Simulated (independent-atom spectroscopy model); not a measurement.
NaSbF₄: microprobe k-ratios

Material: NaSbF₄, density 4.022 g/cm³ (from a DFT-relaxed cell). Simulated microprobe data: single-scattering Monte Carlo (8000 tracks, Dirac elastic cross sections, Joy-Luo stopping), k-ratios against notional pure-element standards, absorption on the way out, no fluorescence or Coster-Kronig feeding. H to Be give no line. Absorption of lines under 1 keV comes from tables that are poor there, so their k-ratios are uncertain by tens of per cent; lines near an edge of the matrix are ill-defined too.

Input settings:

```yaml
task: "epma"
elements: ["Na", "Sb", "F"]
counts: [1, 1, 4]
density: 4.022   # g/cm^3
beam_energy: 15.0   # keV
take_off_angle: 52.5   # deg
```

Beam 15 keV at normal incidence, take-off angle 52.5°.

```tsv
line	mass share (%)	k-ratio	k / mass fraction	escaping fraction	mean depth (nm)
Na Kα	10.4	0.0450	0.43	0.33	470
Sb Lα	55.2	0.481	0.87	0.94	400
F Kα	34.4	0.152	0.44	0.30	480
```

Run: 0.62 s of CPU time on 1 thread of Intel(R) Xeon(R) Processor @ 2.60GHz (shared host), peak memory 0.87 GiB. The time includes the standards where they had not yet been cached.
